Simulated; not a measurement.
Unnamed-code input:

Unnamed-code input:
```yaml
crystal:
  lattice:
    - [3.6723410493, 0.0, 0.0]
    - [-1.8361705247, 3.1803406401, 0.0]
    - [0.0, 0.0, 11.815782]
  atoms:
    - { symbol: Pr, position: [0.0, 0.0, 0.0], spin: 2.0 }
    - { symbol: Pr, position: [0.0, 0.0, 0.5], spin: 2.0 }
    - { symbol: Pr, position: [0.3333333333, 0.6666666667, 0.25], spin: 2.0 }
    - { symbol: Pr, position: [0.6666666667, 0.3333333333, 0.75], spin: 2.0 }
kpoints:
  mp_grid: { grid: [10, 10, 3] }
basis: { xc_grid: 2 }
hamiltonian:
  xc: lda
  pseudopotentials: { kind: paw }
magnetization: { spin_polarized: true }
scf:
  occupations: { method: gaussian, width: 0.1 }
relax:
  f_tol: 0.02
  max_steps: 150
  cell: {}
output: { eigenvalues: true, populations: true }
```

Output (shortened):

```
WARN where an SCF of this run starts from atoms to list the orders of its open shells, Pr (sites 0, 1, 2, 3, from 0) starts with 2.02 μB on its 4f shell, in …
Relaxation: its limit of steps is 150 (relax.max_steps)
Pr: projections on atomic orbitals take those of the free atom [Kr 4d10] 4f3 5s2 5p6 5d0 6s2, of charge +0.00 (hamiltonian.pseudopotentials.projection_atoms) …
Pseudopotentials: kind: paw
Pseudopotential: Pr, paw, valence charge 13
Functional definition: SPW92
Crystal: 4 atoms, lattice volume = 138.000 Å³
Basis set: ecut = 420 eV, 2679 PW (Γ), exchange–correlation on 50×50×160 points (8 copies of the dense FFT grid, shifted against one another)
Bands: 59, of which v1, the nominal top of the filled ones, is band 26 counted from 1 (25 counted from 0)
Symmetry: 24 space group operations
Space group: P63/mmc (ITA 194), of the structure as read, at distance tolerance 5.2e-5 Å
k-points: 28 of 300
PAW frozen core: Pr, regenerated for the run's functional, and the local potential with it
Initial density: superposition of atomic densities (chi_scale 0.1, normalization cell)
Starting moments: Σ|m| = 8 μB on 4 of 4 sites
Initial wavefunctions: pseudopotential atomic-orbital guess
Eigensolver: davidson
Functional: x = slater, c = lda
Mixer restart at iter 1: flushing history
all-band conjugate gradients solve this SCF's bands
spin=Collinear: Kerker preconditioning applied to the charge; magnetization (m = ρ↑ − ρ↓) channel mixes plain (no charge-response kernel on spin).
SCF 1 converged in 14 iterations: F = -27006.769943 eV  dr2 = 1.60e-8
relax step   1: F+E_penalty+E_count = -27006.76994312 eV  Δ(F+E_penalty+E_count) = +0.000e0 eV  max|allowed force component| = 3.701e-17 eV/Å  Δτ_max = 0.0000 Å  P = -7.023 GPa  Ω = 138.000 Å³  (14 SCF iters, dr2 threshold 1.00e-7 eV, accepted)
density extrapolation: transplant  |δρ|_rms = 1.153e-1 e/Å³  SAD shift = 4.948e-2 e/Å³
Crystal: 4 atoms, lattice volume = 119.123 Å³
Basis set: ecut = 420 eV, 2323 PW (Γ), exchange–correlation on 50×50×160 points (8 copies of the dense FFT grid, shifted against one another)
Initial density: handed on by an earlier stage of this run
Starting moments: Σ|m| = 8 μB on 4 of 4 sites; this step starts from the density that it was given
Initial wavefunctions: those handed on with the density
spin=Collinear: Kerker preconditioning applied to the charge; magnetization (m = ρ↑ − ρ↓) channel mixes plain (no charge-response kernel on spin).
SCF 2 converged in 10 iterations: F = -27007.557761 eV  dr2 = 8.23e-8
relax step   2: F+E_penalty+E_count = -27007.55776065 eV  Δ(F+E_penalty+E_count) = -7.878e-1 eV  max|allowed force component| = 1.128e-17 eV/Å  Δτ_max = 0.0000 Å  P = -6.066 GPa  Ω = 119.123 Å³  energy of the carried Pulay correction = +6.475e-3 eV  (10 SCF …
density extrapolation: transplant  |δρ|_rms = 1.143e-1 e/Å³  SAD shift = 5.568e-2 e/Å³
Crystal: 4 atoms, lattice volume = 102.487 Å³
Basis set: ecut = 420 eV, 2041 PW (Γ), exchange–correlation on 50×50×160 points (8 copies of the dense FFT grid, shifted against one another)
spin=Collinear: Kerker preconditioning applied to the charge; magnetization (m = ρ↑ − ρ↓) channel mixes plain (no charge-response kernel on spin).
SCF 3 converged in 11 iterations: F = -27008.106618 eV  dr2 = 1.17e-7
relax step   3: F+E_penalty+E_count = -27008.10661802 eV  Δ(F+E_penalty+E_count) = -5.489e-1 eV  max|allowed force component| = 3.469e-18 eV/Å  Δτ_max = 0.0000 Å  P = -4.095 GPa  Ω = 102.487 Å³  energy of the carried Pulay correction = +1.303e-2 eV  (11 SCF …
density extrapolation: transplant  |δρ|_rms = 1.103e-1 e/Å³  SAD shift = 6.400e-2 e/Å³
Crystal: 4 atoms, lattice volume = 87.668 Å³
Basis set: ecut = 420 eV, 1679 PW (Γ), exchange–correlation on 50×50×160 points (8 copies of the dense FFT grid, shifted against one another)
spin=Collinear: Kerker preconditioning applied to the charge; magnetization (m = ρ↑ − ρ↓) channel mixes plain (no charge-response kernel on spin).
SCF 4 converged in 13 iterations: F = -27008.353761 eV  dr2 = 3.81e-8
relax step   4: F+E_penalty+E_count = -27008.35376145 eV  Δ(F+E_penalty+E_count) = -2.471e-1 eV  max|allowed force component| = 4.395e-17 eV/Å  Δτ_max = 0.0000 Å  P = -0.925 GPa  Ω = 87.668 Å³  energy of the carried Pulay correction = +1.968e-2 eV  (13 SCF …
density extrapolation: transplant  |δρ|_rms = 9.765e-2 e/Å³  SAD shift = 3.004e-2 e/Å³
Crystal: 4 atoms, lattice volume = 82.785 Å³
Basis set: ecut = 420 eV, 1571 PW (Γ), exchange–correlation on 50×50×160 points (8 copies of the dense FFT grid, shifted against one another)
spin=Collinear: Kerker preconditioning applied to the charge; magnetization (m = ρ↑ − ρ↓) channel mixes plain (no charge-response kernel on spin).
SCF 5 converged in 12 iterations: F = -27008.388859 eV  dr2 = 3.87e-8
relax step   5: F+E_penalty+E_count = -27008.38885912 eV  Δ(F+E_penalty+E_count) = -3.510e-2 eV  max|allowed force component| = 1.110e-16 eV/Å  Δτ_max = 0.0000 Å  P = +0.588 GPa  Ω = 82.785 Å³  energy of the carried Pulay correction = +2.207e-2 eV  (12 SCF …
density extrapolation: transplant  |δρ|_rms = 8.711e-2 e/Å³  SAD shift = 7.373e-3 e/Å³
Crystal: 4 atoms, lattice volume = 84.106 Å³
Basis set: ecut = 420 eV, 1655 PW (Γ), exchange–correlation on 50×50×160 points (8 copies of the dense FFT grid, shifted against one another)
spin=Collinear: Kerker preconditioning applied to the charge; magnetization (m = ρ↑ − ρ↓) channel mixes plain (no charge-response kernel on spin).
SCF 6 converged in 10 iterations: F = -27008.390024 eV  dr2 = 1.78e-7
relax step   6: F+E_penalty+E_count = -27008.39002442 eV  Δ(F+E_penalty+E_count) = -1.165e-3 eV  max|allowed force component| = 1.388e-16 eV/Å  Δτ_max = 0.0000 Å  P = -0.225 GPa  Ω = 84.106 Å³  energy of the carried Pulay correction = +2.142e-2 eV  (10 SCF …
density extrapolation: transplant  |δρ|_rms = 8.839e-2 e/Å³  SAD shift = 2.180e-3 e/Å³
Crystal: 4 atoms, lattice volume = 83.694 Å³
spin=Collinear: Kerker preconditioning applied to the charge; magnetization (m = ρ↑ − ρ↓) channel mixes plain (no charge-response kernel on spin).
SCF 7 converged in 10 iterations: F = -27008.390524 eV  dr2 = 9.25e-8
relax step   7: F+E_penalty+E_count = -27008.39052427 eV  Δ(F+E_penalty+E_count) = -4.998e-4 eV  max|allowed force component| = 7.401e-17 eV/Å  Δτ_max = 0.0000 Å  P = -0.004 GPa  Ω = 83.694 Å³  energy of the carried Pulay correction = +2.162e-2 eV  (10 SCF …
Crystal: 4 atoms, lattice volume = 83.694 Å³
Basis set: ecut = 420 eV, 1655 PW (Γ), exchange–correlation on 48×48×144 points (8 copies of the dense FFT grid, shifted against one another)
Initial wavefunctions: pseudopotential atomic-orbital guess (no wavefunctions were taken with the density)
spin=Collinear: Kerker preconditioning applied to the charge; magnetization (m = ρ↑ − ρ↓) channel mixes plain (no charge-response kernel on spin).
SCF 8 converged in 12 iterations: F = -27008.382397 eV  dr2 = 1.53e-11
relax step   8: F+E_penalty+E_count = -27008.38239692 eV  Δ(F+E_penalty+E_count) = +8.127e-3 eV  max|allowed force component| = 7.170e-17 eV/Å  Δτ_max = 0.0000 Å  P = -0.081 GPa  Ω = 83.694 Å³  stress off target by 9.28e-2 GPa  SCF on the basis re-selected at …
density extrapolation: transplant  |δρ|_rms = 8.783e-2 e/Å³  SAD shift = 8.347e-4 e/Å³
Crystal: 4 atoms, lattice volume = 83.539 Å³
Basis set: ecut = 420 eV, 1583 PW (Γ), exchange–correlation on 48×48×144 points (8 copies of the dense FFT grid, shifted against one another)
spin=Collinear: Kerker preconditioning applied to the charge; magnetization (m = ρ↑ − ρ↓) channel mixes plain (no charge-response kernel on spin).
SCF 9 converged in 10 iterations: F = -27008.382525 eV  dr2 = 4.62e-9
relax step   9: F+E_penalty+E_count = -27008.38252463 eV  Δ(F+E_penalty+E_count) = -1.277e-4 eV  max|allowed force component| = 8.327e-17 eV/Å  Δτ_max = 0.0000 Å  P = +0.006 GPa  Ω = 83.539 Å³  energy of the carried Pulay correction = +9.164e-5 eV  (10 SCF …
Crystal: 4 atoms, lattice volume = 83.539 Å³
spin=Collinear: Kerker preconditioning applied to the charge; magnetization (m = ρ↑ − ρ↓) channel mixes plain (no charge-response kernel on spin).
SCF 10 converged in 8 iterations: F = -27008.382426 eV  dr2 = 1.01e-12
relax step  10: F+E_penalty+E_count = -27008.38242608 eV  Δ(F+E_penalty+E_count) = +9.854e-5 eV  max|allowed force component| = 8.789e-17 eV/Å  Δτ_max = 0.0000 Å  P = +0.004 GPa  Ω = 83.539 Å³  stress off target by 6.59e-3 GPa  SCF on the basis re-selected at …
the relaxation's final electronic state is not compared with the one that a single-point calculation of its input finds at the relaxed geometry …
SCF converged after 8 iterations
Stability not checked: this state was not tested for a lower state beside it, because too few of the mixer's solves of this state at the end of the SCF gave a …
Magnetization: 5.9588 μB (28.9794 up, 23.0206 down)
Absolute magnetization: 5.9594 μB (∫|ρ↑−ρ↓|, with the PAW one-centre terms)
Spin contamination: 0.0519 ħ² per cell (⟨S²⟩ above its minimum at these occupations)
Per-site moments (μB) at R_I (Å): [(1.4645302332860726, 1.2500995245219335), (1.4645302332860732, 1.2500995245219335), (1.3373354366615071, 1.2500995245219335), (1.3373354366615071, 1.2500995245219335)]
Free energy (F): -27008.382426 eV
Harris-Foulkes:  -27008.382426 eV  (|F-HF|=7.28e-12)
Internal energy: -27008.266108 eV  (E = F + TS)
E sigma→0 (E₀):  -27008.324267 eV
Entropy (-TS):   -0.116318 eV (-29.080 meV/atom)
Fermi energy:    20.392213 eV
--- Per-component energies (eV) ---
  E_band       = 338.241067
  E_kinetic    = 1430.288778
  E_local      = -1350.125018  (includes V_loc(G=0)·N_el)
  E_nonlocal   = 250.762038
  E_hartree    = 515.849661
  E_xc         = -909.474849
  E_vxc        = -1008.808280  (∫ρ·V_xc dr)
  E_paw        = -21845.919537  (= ΣΔE_a)
  E_vpaw       = -15.575767  (= ΣTr[D̂ρ^β])
  E_aug_tail   = -0.000001  (compensation charges beyond the density's cutoff)
  E_ewald      = -5101.929152
  E_core_change = 2.281971  (= ΣΔE_core)
  E_smearing   = -0.116318  (= −TS)
  E_closure    = 0.000000  (closes the sum)
  Σ components = -27008.382426   (vs F -27008.382426, Δ=0.00e0)
--- Forces (eV/Å), atoms counted from 1 ---
  atom   1  Pr     0.00000000     0.00000000     0.00000000
  atom   2  Pr     0.00000000     0.00000000     0.00000000
  atom   3  Pr     0.00000000     0.00000000     0.00000000
  atom   4  Pr     0.00000000     0.00000000     0.00000000
  max |Σ_I F_I| component: 1.85e-17 eV/Å
--- Stress (GPa, compression-positive) ---
        0.006591       0.000000       0.000000
        0.000000       0.006591       0.000000
        0.000000       0.000000      -0.000559
  P = ⅓ Tr σ = 0.0042 GPa (0.042 kbar)
  The stress holds the Pulay correction. Without it, at fixed plane waves, as pw.x and ABINIT print it: P = -0.0913 GPa
  The stress includes an estimate of the error left by incomplete SCF convergence (largest component  0.0000 GPa …
--- Band table (eV; the first three rows and the last of 56) ---
  k-point 0 ↑: bands = ["-16.1647", "-15.7905", "-15.7849", "-15.3678", "0.2128", "2.0457", "2.0572", "4.3495", "4.3642", "4.3642", "4.5748", "4.5748", "4.5835", "4.5835", "4.8047", "4.8047", "17.9810", "18.2419", "18.7653", "18.9188", "19.6311", "19.6476", …
  k-point 1 ↑: bands = ["-16.1163", "-15.9809", "-15.5838", "-15.4270", "0.4438", "1.0959", "3.1145", "3.9958", "4.3924", "4.3924", "4.4703", "4.4703", "4.6905", "4.6905", "4.7737", "4.7737", "18.3164", "18.4017", "18.5371", "19.0038", "19.5750", "19.7157", …
  k-point 2 ↑: bands = ["-16.0826", "-15.7201", "-15.7145", "-15.3122", "0.3364", "2.0647", "2.0756", "3.8788", "4.1572", "4.1592", "4.2267", "4.3276", "4.3457", "4.4712", "4.4803", "4.7391", "18.4766", "18.7016", "19.0872", "19.3092", "19.4617", "19.5179", …
  k-point 27 ↓: bands = ["-14.3107", "-14.2931", "-14.2137", "-14.1973", "1.3581", "1.4285", "1.4972", "1.7317", "2.1323", "2.2298", "2.5040", "2.6569", "3.4985", "3.7765", "3.9761", "4.0932", "18.1187", "18.1526", "19.2705", "19.8611", "20.0376", "20.1852", …
  band table: 59 of 59 bands, residual norms ≤ 1.0e-3 eV
--- Relaxed structure (8 steps of the walk, 8 accepted, 2 SCFs on fresh bases) ---
  F+E_penalty+E_count = -27008.38242608 eV   max|allowed force component| = 8.789e-17 eV/Å   (the final SCF, on the basis selected at the relaxed cell)
to start a new deck from the relaxed geometry:
  cell:  # Å, volume = 83.5386 Å³
    - [3.030544301871354, 2.3822464132541598e-11, 0.0]
    - [-1.515272150956308, 2.624528352702858, 0.0]
    - [0.0, 0.0, 10.503043764956997]
  atoms:
    - { symbol: Pr, position: [0.0, 0.0, 0.0] }
    - { symbol: Pr, position: [0.0, 0.0, 0.5] }
    - { symbol: Pr, position: [0.3333333333333333, 0.6666666666666669, 0.25] }
    - { symbol: Pr, position: [0.6666666666666669, 0.33333333333333337, 0.75] }
--- Löwdin populations: 4 sites ---
  site symbol       q [e]    m [muB]
     0     Pr     12.9738     1.5493
     1     Pr     12.9738     1.5493
     2     Pr     12.9732     1.4187
     3     Pr     12.9732     1.4187
  spilling = 0.002036 (of n_electrons = 52.000000)
```

Cost: about 8 core-minutes (a rough figure) on shared cores.

Space group P6_3/mmc (dhcp (α-La type)). The relaxed cell (a = 3.03 Å, c = 10.50 Å) is far smaller than that of real Pr at ambient pressure, and more elongated along c: LDA without a U lets the 4f electrons take part in the bonding, while in the real metal they are localized. The LDA relaxation kept the symmetry of its start; its stability against distortions is not shown here. The run starts from the ferromagnetic moments given and ends ferromagnetic, which is not a proven ground state. The 4f shell is in the valence, and the state reached may lie above the lowest one. The program gave a warning on the electronic state, which may not be the lowest. No Hubbard U is applied. Spin–orbit coupling is left out wherever it is not named.

Potentials: the later of the program's two PAW sets.

The unnamed code is a plane-wave DFT program.
